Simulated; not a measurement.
An input:

```yaml
crystal:
  lattice:
    - [14.0, 0.0, 0.0]
    - [0.0, 14.4, 0.0]
    - [0.0, 0.0, 14.8]
  atoms:
    - { symbol: Cm, position: [0.5, 0.5, 0.5], spin: 8.0 }
  symmetry: { detect: false, time_reversal: true }
hamiltonian:
  xc: pbe
  pseudopotentials:
    kind: paw
    paw:
      Cm: "pseudopotentials/Cm.paw"
basis:
  ecutwfc: 420
  fft_grid_basis: typed
kpoints:
  mp_grid: { grid: [1, 1, 1], shift: [0, 0, 0] }
magnetization:
  spin_polarized: true
scf:
  occupations: { method: fermi_dirac, width: 0.01 }
```

and its output:

```
Engine: dft, aarch64-unknown-linux-gnu
Pseudopotentials: kind: paw
Pseudopotential: Cm, paw, valence charge 18, recommended cutoff 420 eV (normal) 
Functional definition: PBE
  parameter kappa = 0.804
  parameter beta = 0.06672455060314922
  exchange = pbe_x(kappa = kappa, mu = beta*pi^2/3)
  correlation = pbe_c(beta = beta)
Crystal: 1 atoms, lattice volume = 2983.680 Å³
Basis set: ecut = 420 eV, 58327 PW (Γ)
Bands: 17, of which v1, the nominal top of the filled ones, is band 9 counted from 1 (8 counted from 0)
Symmetry: 1 space group operations
k-points: 1
Non-local potential: Cm, projectors of the file, l = 0: 3, l = 1: 2, l = 2: 2, l = 3: 3
PAW form: soft (Blöchl's): semilocal exchange-correlation on the pseudo side does not see the compensation charge
PAW one-centre angular grid: Cm, 590 points (default); XC on 64 Gauss nodes
Initial density: superposition of atomic densities (neutral atoms: chi_scale 0, normalization atom)
Starting moments: Σ|m| = 8 μB on 1 of 1 site
Initial wavefunctions: pseudopotential atomic-orbital guess
Functional: x = pbe(κ = 0.804, μ = 0.2195149727645171), c = pbe(β = 0.06672455060314922)
iter 1 solved again at ethr=1.63e-3 eV; its pass at ethr=3.10e-3 eV (dr2=2.93e-1 eV) is discarded
SCF iter   1: F=—  HF=-16190.362228 eV  |F-HF|=—  |Δ(HF+E_count)|=         —  Δρ=1.75e-3 (↑1.75e-3 ↓1.43e-3)  dr2=2.94e-1  dr2_m=7.02e-3  M=7.460 μB ∫|m|=7.460 μB  β_m=0.30  ethr=1.63e-3  ⟨swp⟩=1.0  Hψ=431  notcnv=0
Mixer restart at iter 1: flushing history
automatic band count: the SCF goes on with 21 bands, as 17 were too few: the levels above may hold too much charge
spin=Collinear: Resta preconditioning applied to the charge; magnetization (m = ρ↑ − ρ↓) channel mixes plain (no charge-response kernel on spin).
SCF iter   2: F=—  HF=-16190.457920 eV  |F-HF|=—  |Δ(HF+E_count)|=   9.57e-2  Δρ=1.00e-3 (↑4.66e-4 ↓1.00e-3)  dr2=4.77e-2  dr2_m=5.62e-3  M=7.429 μB ∫|m|=7.429 μB  β_m=0.40  ethr=1.63e-3  ⟨swp⟩=3.5  Hψ=86  notcnv=0
SCF iter   3: F=—  HF=-16190.577246 eV  |F-HF|=—  |Δ(HF+E_count)|=   1.19e-1  Δρ=1.03e-3 (↑4.25e-4 ↓1.03e-3)  dr2=1.56e-2  dr2_m=1.27e-2  M=7.313 μB ∫|m|=7.313 μB  β_m=0.70  ethr=2.65e-4  ⟨swp⟩=3.5  Hψ=100  notcnv=0
SCF iter   4: F=—  HF=-16190.610927 eV  |F-HF|=—  |Δ(HF+E_count)|=   3.37e-2  Δρ=1.21e-3 (↑4.27e-4 ↓1.21e-3)  dr2=3.30e-2  dr2_m=1.43e-2  M=7.247 μB ∫|m|=7.248 μB  β_m=0.85  ethr=8.69e-5  ⟨swp⟩=1.0  Hψ=42  notcnv=0
SCF iter   5: F=—  HF=-16190.710997 eV  |F-HF|=—  |Δ(HF+E_count)|=   1.00e-1  Δρ=1.14e-3 (↑6.24e-4 ↓1.14e-3)  dr2=2.25e-2  dr2_m=1.76e-2  M=7.106 μB ∫|m|=7.109 μB  β_m=0.42  ethr=8.69e-5  ⟨swp⟩=3.5  Hψ=98  notcnv=0
SCF iter   6: F=—  HF=-16190.762997 eV  |F-HF|=—  |Δ(HF+E_count)|=   5.20e-2  Δρ=1.11e-3 (↑7.19e-4 ↓1.11e-3)  dr2=2.18e-2  dr2_m=1.62e-2  M=7.055 μB ∫|m|=7.072 μB  β_m=0.88  ethr=8.69e-5  ⟨swp⟩=3.0  Hψ=90  notcnv=0
SCF iter   7: F=—  HF=-16190.833775 eV  |F-HF|=—  |Δ(HF+E_count)|=         —  Δρ=1.48e-3 (↑5.66e-4 ↓1.48e-3)  dr2=3.74e-2  dr2_m=1.97e-2  M=6.950 μB ∫|m|=6.981 μB  β_m=0.88  ethr=8.69e-5  ⟨swp⟩=3.5  Hψ=67  notcnv=0
Mixer restart at iter 7: flushing history
SCF iter   8: F=—  HF=-16190.957292 eV  |F-HF|=—  |Δ(HF+E_count)|=   1.24e-1  Δρ=1.13e-3 (↑8.78e-4 ↓1.13e-3)  dr2=2.12e-2  dr2_m=1.84e-2  M=6.843 μB ∫|m|=6.895 μB  β_m=0.94  ethr=8.69e-5  ⟨swp⟩=4.5  Hψ=111  notcnv=0
SCF iter   9: F=—  HF=-16190.998759 eV  |F-HF|=—  |Δ(HF+E_count)|=   4.15e-2  Δρ=1.08e-3 (↑5.23e-4 ↓1.08e-3)  dr2=6.20e-2  dr2_m=5.77e-3  M=6.695 μB ∫|m|=6.762 μB  β_m=0.59  ethr=8.69e-5  ⟨swp⟩=3.5  Hψ=105  notcnv=0
SCF iter  10: F=—  HF=-16191.068107 eV  |F-HF|=—  |Δ(HF+E_count)|=   6.93e-2  Δρ=6.61e-4 (↑6.61e-4 ↓5.12e-4)  dr2=7.94e-3  dr2_m=7.31e-3  M=6.547 μB ∫|m|=6.625 μB  β_m=0.82  ethr=8.69e-5  ⟨swp⟩=4.5  Hψ=115  notcnv=0  defer=6
SCF iter  11: F=—  HF=-16191.079587 eV  |F-HF|=—  |Δ(HF+E_count)|=   1.15e-2  Δρ=5.68e-4 (↑2.67e-4 ↓5.68e-4)  dr2=1.06e-2  dr2_m=2.96e-3  M=6.462 μB ∫|m|=6.539 μB  β_m=0.91  ethr=4.41e-5  ⟨swp⟩=2.5  Hψ=90  notcnv=0  defer=6
SCF iter  12: F=—  HF=-16191.118692 eV  |F-HF|=—  |Δ(HF+E_count)|=   3.91e-2  Δρ=3.60e-4 (↑2.48e-4 ↓3.60e-4)  dr2=3.83e-3  dr2_m=1.69e-3  M=6.298 μB ∫|m|=6.361 μB  β_m=0.61  ethr=4.41e-5  ⟨swp⟩=5.0  Hψ=113  notcnv=0  defer=6
SCF iter  13: F=—  HF=-16191.139167 eV  |F-HF|=—  |Δ(HF+E_count)|=   2.05e-2  Δρ=1.66e-4 (↑1.32e-4 ↓1.66e-4)  dr2=4.38e-4  dr2_m=4.51e-4  M=6.127 μB ∫|m|=6.191 μB  β_m=0.91  ethr=2.13e-5  ⟨swp⟩=5.0  Hψ=138  notcnv=0  defer=8
SCF iter  14: F=—  HF=-16191.144846 eV  |F-HF|=—  |Δ(HF+E_count)|=   5.68e-3  Δρ=1.05e-4 (↑8.40e-5 ↓1.05e-4)  dr2=9.67e-4  dr2_m=9.78e-5  M=6.001 μB ∫|m|=6.072 μB  β_m=0.87  ethr=2.43e-6  ⟨swp⟩=4.0  Hψ=122  notcnv=0  defer=8
SCF iter  15: F=—  HF=-16191.145547 eV  |F-HF|=—  |Δ(HF+E_count)|=   7.01e-4  Δρ=6.19e-5 (↑6.19e-5 ↓5.48e-5)  dr2=6.16e-4  dr2_m=2.29e-5  M=6.022 μB ∫|m|=6.090 μB  β_m=0.66  ethr=2.43e-6  ⟨swp⟩=4.0  Hψ=107  notcnv=0  defer=8
SCF iter  16: F=—  HF=-16191.145419 eV  |F-HF|=—  |Δ(HF+E_count)|=   1.29e-4  Δρ=4.65e-5 (↑3.84e-5 ↓4.65e-5)  dr2=1.99e-4  dr2_m=1.94e-5  M=6.026 μB ∫|m|=6.092 μB  β_m=0.83  ethr=2.43e-6  ⟨swp⟩=2.5  Hψ=65  notcnv=0  defer=8
SCF iter  17: F=—  HF=-16191.145662 eV  |F-HF|=—  |Δ(HF+E_count)|=   2.44e-4  Δρ=1.21e-5 (↑9.68e-6 ↓1.21e-5)  dr2=1.23e-5  dr2_m=1.58e-6  M=6.010 μB ∫|m|=6.079 μB  β_m=0.87  ethr=1.10e-6  ⟨swp⟩=2.5  Hψ=76  notcnv=0  defer=8
SCF iter  18: F=—  HF=-16191.145668 eV  |F-HF|=—  |Δ(HF+E_count)|=   6.13e-6  Δρ=7.15e-6 (↑5.68e-6 ↓7.15e-6)  dr2=2.34e-6  dr2_m=6.00e-7  M=6.013 μB ∫|m|=6.081 μB  β_m=0.76  ethr=6.84e-8  ⟨swp⟩=2.5  Hψ=69  notcnv=0  defer=8
SCF iter  19: F=—  HF=-16191.145673 eV  |F-HF|=—  |Δ(HF+E_count)|=   5.10e-6  Δρ=2.73e-6 (↑2.46e-6 ↓2.73e-6)  dr2=5.32e-7  dr2_m=7.83e-8  M=6.012 μB ∫|m|=6.080 μB  β_m=0.68  ethr=1.30e-8  ⟨swp⟩=2.0  Hψ=65  notcnv=0  defer=8
SCF iter  20: F=—  HF=-16191.145674 eV  |F-HF|=—  |Δ(HF+E_count)|=   7.35e-7  Δρ=7.95e-7 (↑7.95e-7 ↓5.62e-7)  dr2=4.79e-8  dr2_m=6.78e-9  M=6.011 μB ∫|m|=6.080 μB  β_m=0.67  ethr=2.96e-9  ⟨swp⟩=2.0  Hψ=62  notcnv=0  defer=8
SCF iter  21: F=-16191.145674 eV  HF=-16191.145674 eV  |F-HF|=6.64e-9  |Δ(HF+E_count)|=   4.50e-8  Δρ=9.15e-7 (↑3.29e-7 ↓9.15e-7)  dr2=1.96e-8  dr2_m=7.13e-9  M=6.011 μB ∫|m|=6.080 μB  ethr=2.66e-10  ⟨swp⟩=1.0  Hψ=109  notcnv=0
SCF 1 converged in 21 iterations: F = -16191.145674 eV  dr2 = 1.96e-8
iteration 21: the least curvature of the free energy that was read at this close is 0.000 (0.039 in the run's own bands): near zero (its residual is 0.007), and the free energy falls along no way that was tried (none was if the reading's last walks met no value under 0.05)
SCF converged after 21 iterations
Magnetization: 6.0111 μB (12.0055 up, 5.9945 down)
Absolute magnetization: 6.0799 μB (∫|ρ↑−ρ↓|, with the PAW one-centre terms)
Spin contamination: 0.0099 ħ² per cell (⟨S²⟩ above its minimum at these occupations)
Per-site moments (μB) at R_I (Å): [(6.011321332787095, 5.775)]
Free energy (F): -16191.145674 eV
Harris-Foulkes:  -16191.145674 eV  (|F-HF|=6.64e-9)
Internal energy: -16191.144951 eV  (E = F + TS)
E sigma→0 (E₀):  -16191.145312 eV
Entropy (-TS):   -0.000723 eV (-0.723 meV/atom)
Fermi energy:    -1.235704 eV
--- Per-component energies (eV) ---
  E_band       = -277.511121
  E_kinetic    = 345.784227
  E_local      = -4859.901459  (includes V_loc(G=0)·N_el)
  E_nonlocal   = 824.816199
  E_hartree    = 2053.057783
  E_xc         = -163.213908
  E_vxc        = -175.464411  (∫ρ·V_xc dr)
  E_paw        = -13932.299277  (= ΣΔE_a)
  E_vpaw       = -518.853223  (= ΣTr[D̂ρ^β])
  E_aug_tail   = 0.000001  (compensation charges beyond the density's cutoff)
  E_ewald      = -459.388518
  E_smearing   = -0.000723  (= −TS)
  E_closure    = -0.000000  (closes the sum)
  Σ components = -16191.145674   (vs F -16191.145674, Δ=0.00e0)
--- Band table (eV) ---
  k-point 0 ↑: bands = ["-53.3886", "-23.9808", "-23.9807", "-23.9806", "-4.2386", "-4.2385", "-4.2385", "-4.1558", "-4.1557", "-4.1557", "-3.8320", "-3.4419", "-1.1781", "-1.1754", "-1.0470", "-1.0436", "-1.0435", "-0.7335", "-0.7298", "-0.7255", "-0.0531"]
  k-point 0 ↓: bands = ["-50.1237", "-21.6121", "-21.6120", "-21.6117", "-3.4772", "-1.2876", "-0.9115", "-0.9114", "-0.9112", "-0.6527", "-0.6483", "-0.6427", "-0.6061", "-0.6060", "-0.6060", "-0.5555", "-0.5429", "-0.5423", "-0.4698", "-0.4561", "-0.0717"]
```

Launched by

```sh
dft run input.yaml --threads 4 --pin off --max-ram 8192MiB --backend cpu --events-out ev --progress --plain --runs-dir out
```

On 4 threads of Arm Neoverse V1 (shared host) this took about 19 s of wall time and 69 s of CPU time, with 1.7 GiB at the peak.

The f occupation was not exhaustively searched.
